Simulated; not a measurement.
**MgGaAu: vacancy hop by nudged elastic band**

input.yaml:

```yaml
crystal:
  lattice:
    - [7.37819891, 5.2e-07, 0.0]
    - [-3.689099, 6.38970795, 0.0]
    - [0.0, 0.0, 6.756756]
  atoms:
    - { symbol: Au, position: [0.00028868, 0.00035936, 0.00060192] }
    - { symbol: Au, position: [0.33619017, 0.67040421, 0.24559202] }
    - { symbol: Au, position: [0.6664777, 0.33350156, 0.25136011] }
    - { symbol: Ga, position: [0.28093898, 0.00112126, 0.25005841] }
    - { symbol: Ga, position: [0.72097709, 0.72110372, 0.2521843] }
    - { symbol: Ga, position: [0.00208803, 0.2808314, 0.25046961] }
    - { symbol: Mg, position: [0.61203192, -8.282e-05, -0.00708127] }
    - { symbol: Mg, position: [0.38208991, 0.38180891, 0.00388266] }
    - { symbol: Mg, position: [0.00067675, 0.61200455, -0.00694887] }
    - { symbol: Au, position: [-0.00054997, -0.00476702, 0.49760909] }
    - { symbol: Au, position: [0.33433436, 0.66624298, 0.75365393] }
    - { symbol: Au, position: [0.6701477, 0.33637347, 0.74733396] }
    - { symbol: Ga, position: [0.28006735, -0.00051583, 0.75232985] }
    - { symbol: Ga, position: [0.00198859, 0.285353, 0.7478919] }
    - { symbol: Mg, position: [0.62187596, 0.00696991, 0.49958734] }
    - { symbol: Mg, position: [0.38359532, 0.38239711, 0.50068382] }
    - { symbol: Mg, position: [-0.0050537, 0.61196355, 0.50039849] }
kpoints:
  mp_grid: { grid: [2, 2, 2] }
magnetization:
  spin_polarized: false
scf:
  occupations: { method: gaussian, width: 0.1 }
hamiltonian:
  pseudopotentials: { kind: paw }
  xc: pbe
basis:
  ecutwfc: 420
neb:
  images: 3
  relax_end_points: true
  climbing: true
  f_tol: 0.1
  max_iterations: 40
  order_check: false
  final_atoms:
    - { symbol: Au, position: [0.00028868, 0.00035936, 0.00060192] }
    - { symbol: Au, position: [0.33619017, 0.67040421, 0.24559202] }
    - { symbol: Au, position: [0.6664777, 0.33350156, 0.25136011] }
    - { symbol: Ga, position: [0.28093898, 0.00112126, 0.25005841] }
    - { symbol: Ga, position: [0.72097709, 0.72110372, 0.2521843] }
    - { symbol: Ga, position: [0.00208803, 0.2808314, 0.25046961] }
    - { symbol: Mg, position: [0.61203192, -8.282e-05, -0.00708127] }
    - { symbol: Mg, position: [0.38208991, 0.38180891, 0.00388266] }
    - { symbol: Mg, position: [0.00067675, 0.61200455, -0.00694887] }
    - { symbol: Au, position: [-0.00054997, -0.00476702, 0.49760909] }
    - { symbol: Au, position: [0.33433436, 0.66624298, 0.75365393] }
    - { symbol: Au, position: [0.6701477, 0.33637347, 0.74733396] }
    - { symbol: Ga, position: [-0.279366, -0.27921457, 0.75067851] }
    - { symbol: Ga, position: [0.00198859, 0.285353, 0.7478919] }
    - { symbol: Mg, position: [0.62187596, 0.00696991, 0.49958734] }
    - { symbol: Mg, position: [0.38359532, 0.38239711, 0.50068382] }
    - { symbol: Mg, position: [-0.0050537, 0.61196355, 0.50039849] }
```

Run with:

```bash
dft run input.yaml --threads 4 --pin off --max-ram 8192MiB --backend cpu --events-out ev --progress --plain --runs-dir out
```

Origin of the cell: a database entry, scaled a little.

The cell is 1×1×2 cells of MgGaAu with one Ga taken out; atom 13 (Ga) hops into the empty site, 3.58 Å away before the end points are relaxed. All atoms were shaken by about 0.02 Å first.

Output (shortened):

```
SCF iter   1: F=—  HF=-109360.768534 eV  Δρ=4.06e-3  dr2=1.85e-1  defer=40
SCF iter   2: F=—  HF=-109360.737759 eV  Δρ=1.89e-3  dr2=2.25e-2  defer=68
SCF iter   3: F=—  HF=-109360.735180 eV  Δρ=1.02e-3  dr2=8.20e-3  defer=68
[… 3 lines left out …]
SCF iter   7: F=—  HF=-109360.733333 eV  Δρ=3.22e-5  dr2=4.17e-6  defer=64
SCF iter   8: F=—  HF=-109360.733333 eV  Δρ=1.14e-5  dr2=5.12e-7  defer=64
SCF iter   9: F=-109360.733333 eV  HF=-109360.733333 eV  Δρ=4.15e-6  dr2=5.88e-8
NEB iter   1: max|band force component| = 1.194e1 eV/Å  barrier→ = 5.9569 eV  barrier← = 5.9574 eV  Δτ_max = 0.2000 Å  (47 SCF iters)
NEB iter   2: max|band force component| = 5.969e0 eV/Å  barrier→ = 3.0943 eV  barrier← = 3.0948 eV  Δτ_max = 0.1219 Å  (27 SCF iters)
NEB iter   3: max|band force component| = 2.598e0 eV/Å  barrier→ = 1.7229 eV  barrier← = 1.7234 eV  Δτ_max = 0.1357 Å  (25 SCF iters)
NEB iter   4: max|band force component| = 7.734e-1 eV/Å  barrier→ = 1.3328 eV  barrier← = 1.3334 eV  Δτ_max = 0.0586 Å  (23 SCF iters)
NEB iter   5: max|band force component| = 3.856e-1 eV/Å  barrier→ = 1.2689 eV  barrier← = 1.2694 eV  CI = image 2  Δτ_max = 0.0389 Å  (20 SCF iters)
NEB iter   6: max|band force component| = 3.512e-2 eV/Å  barrier→ = 1.2527 eV  barrier← = 1.2532 eV  CI = image 2  Δτ_max = 0.0000 Å  (19 SCF iters)
--- NEB band (5 images, 6 band iterations, 161 SCF iterations, 166 more in tests of the images' electronic states and relaxations of end points) ---
  forward barrier  = 1.252721 eV
  backward barrier = 1.253238 eV
  lagrangian_above_aufbau_ev (what the smearing adds, to first order; not taken off the barriers): saddle image -0.020066 eV, end points -0.025436 and -0.025476 eV
  climbing image's point = of an order that was not read
  energies are F+E_penalty+E_count in eV, relative to image 0
  image     s (Å)  Δ vs image 0  max|band force component| (eV/Å)
      0    0.0000      0.000000                                 —
      1    0.9885      0.628426                          9.769e-3
  *   2    1.9772      1.252721                          3.512e-2
      3    2.9579      0.638908                          1.181e-2
      4    3.9387     -0.000517                                 —
```

The converged band:

```tsv
image	path over all atoms (Å)	ΔF (eV)	Ga x	y	z (Å)
0	0.00	0.000	2.04	0.07	5.05
1	0.99	0.628	1.44	-0.56	5.10
2	1.98	1.253	0.62	-1.07	5.06
3	2.96	0.639	-0.22	-1.52	5.03
4	3.94	-0.001	-1.07	-1.72	5.08
```

Highest image (2), forces in eV/Å:

```xyz
17
Lattice="7.378 0.000 0.000 -3.689 6.390 0.000 0.000 0.000 6.757" Properties=species:S:1:pos:R:3:forces:R:3 pbc="T T T" image=2
Au   -0.074    0.134    0.273    0.010   -0.016   -0.031
Au    0.037    4.288    1.398   -0.002    0.009    0.010
Au    3.652    2.115    1.971   -0.009    0.007   -0.010
Ga    2.157    0.030    1.648    0.035    0.006   -0.001
Ga    2.591    4.540    1.721   -0.022   -0.023    0.001
Ga   -1.112    1.934    1.685   -0.010    0.016    0.001
Mg    4.472    0.174   -0.052   -0.017   -0.005    0.007
Mg    1.661    2.411   -0.079    0.013    0.006    0.005
Mg   -2.462    3.733    0.199   -0.016   -0.007    0.035
Au   -0.072    0.134    3.097    0.004   -0.017    0.028
Au   -0.138    4.215    5.269   -0.009    0.009    0.018
Au    3.801    2.229    4.857   -0.002    0.013   -0.019
Ga    0.624   -1.072    5.064    0.017   -0.024    0.001
Ga   -0.942    1.637    5.063   -0.005    0.012    0.000
Mg    4.466   -0.231    3.449   -0.012   -0.007   -0.005
Mg    1.308    2.608    3.421    0.014    0.011   -0.007
Mg   -1.997    4.002    3.169    0.012    0.011   -0.033
```

Barrier of this path: 1.25 eV forwards, 1.25 eV backwards, after 6 band iterations.

Caveats: no moments, though an odd count or open d shells may carry them; no spin-orbit coupling, though heavy elements are present; the k mesh is coarse if the cell is a metal; a small cell with a neutral vacancy and no spin, whose shape can make like sites unlike; the cell is held at a rescaled volume, and strain moves barriers; the hop was drawn among near neighbours and need not be the easiest path; few images and a loose tolerance, and neither the top nor the ends were tested for their order.

Time: 3.1 min on 4 threads of Intel(R) Xeon(R) Platinum 8375C CPU @ 2.90GHz (Ice Lake), with other jobs on the host, peak memory 2 GiB, from the program's own first density.
